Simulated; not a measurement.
PW (CsCl type), relaxed with PBEsol (plane waves, PAW): a = b = c = 2.9859 Å, α = β = γ = 90.00°.

- ΔH_f (eV/atom) = -0.23
- B₀ by P(V) fit (GPa) = 278

Q: The same phase is relaxed and computed with PBE in the same code. What are the cell and these values now?

A: a = b = c = 3.0133 Å, α = β = γ = 90.00°.

- ΔH_f (eV/atom) = -0.12
- B₀ by P(V) fit (GPa) = 257

Constructed cells (a structure type filled with these elements, in neither database checked): PW, CsCl type. All cells were relaxed under the symmetry of their starts (and spin orders); stability against distortions was not tested throughout. Rows with no word on spin ran without spin polarisation. Scalar-relativistic: spin–orbit coupling is off unless named, which matters more the heavier the elements.

Potentials: the earlier of the program's two PAW sets. The files were generated under PBE; for other functionals the program regenerates the frozen cores, and for LDA and PBEsol the local potential too.

The program is a plane-wave DFT code.

Formation energies count from the lowest solids of the elements computed at the same level, not from gases.
